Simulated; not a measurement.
CoW (rock salt), relaxed and computed with several functionals (plane waves, PAW).

```json
[
 {"functional": "PBEsol", "a (Å)": "4.820", "ΔH_f (eV/atom)": "0.85", "B₀ by P(V) fit (GPa)": "256"},
 {"functional": "PBE", "a (Å)": "4.876", "ΔH_f (eV/atom)": "0.84", "B₀ by P(V) fit (GPa)": "234"},
 {"functional": "r²SCAN", "a (Å)": "4.835", "ΔH_f (eV/atom)": "1.03", "B₀ by P(V) fit (GPa)": "250"}
]
```

Typed or built starts, not in the databases checked: CoW, rock salt. Began spin-polarised and lost the moments: CoW, rock salt with PBEsol; CoW, rock salt with PBE; CoW, rock salt with r²SCAN. Unstable at this level: CoW, rock salt with PBEsol. All cells were relaxed under the symmetry of their starts (and spin orders); stability against distortions was not tested throughout. Scalar-relativistic: spin–orbit coupling is off unless named, which matters more the heavier the elements.

Potentials: the earlier of the program's two PAW sets. The files were generated under PBE; for other functionals the program regenerates the frozen cores, and for LDA and PBEsol the local potential too.

The program is a plane-wave DFT code.

Formation energies count from the lowest solids of the elements computed at the same level, not from gases.
